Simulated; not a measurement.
# RaCd (CuAu-type structure)

The computed numbers are results of LDA, scalar-relativistic (no spin polarisation) in a plane-wave PAW code at 600 eV, 8×8×8 k-mesh, Gaussian smearing of 0.05 eV. The datasets are the program's generated set soft_2.

```
Ra Cd
1.0
     4.15481    0.00000    0.00000
     0.00000    4.15481    0.00000
     0.00000    0.00000    4.25798
Ra Cd
1 1
Direct
  0.00000 0.00000 0.00000
  0.50000 0.50000 0.50000
```

The structure was built from a prototype; whether the compound forms in it isn't claimed.

The cell is relaxed to zero pressure at this level.

The cell has space group P4/mmm (read at 0.01 Å). In it the stress is 0.02, 0.02, -0.03, 0.00, 0.00, 0.00 GPa and the largest force component 0.000 eV/Å. Each change below starts from this cell, without further relaxation. Stress is in GPa, positive in compression, in the order xx, yy, zz, yz, xz, xy; energies are counted from the cell above and are free energies with the smearing's entropy, which match forces and stress in a metal.

Task: One atom was moved along a Cartesian axis, and these forces appeared. Which atom, and about how far?
```tsv
atom	Fx (eV/Å)	Fy	Fz
Ra1	0.000	0.000	0.036
Cd2	0.000	0.000	-0.036
```

Result: Atom 2 (Cd) is moved by 0.02 Å along z; the energy changes by 0.4 meV per cell. Moving the other atom the opposite way is the same thing.

Task: What stress follows from an engineering strain of -2 % in yy, atoms carried along?

Result: 0.38, 0.82, 0.34, 0.00, 0.00, 0.00 GPa; the energy changes by 3.8 meV per cell.
The change of the stress over the strain gives a clamped-atom stiffness of about 40 GPa for this component, a secant value that lies under the elastic constant in tension and over it in compression, by several per cent for each per cent of strain.
In a harmonic crystal the energy would rise by V(½Cε² − σ₀ε), with σ₀ the stress of the unstrained cell, = 3.8 meV, which matches.

For elements this heavy, spin–orbit coupling would shift levels and gaps; it isn't included here.

Timing: 3 timed runs behind this (LDA single point; inputs of 2 atoms) took 2 to 3.4 s of wall time each, on 4 threads (processor not recorded). The program was a development build.
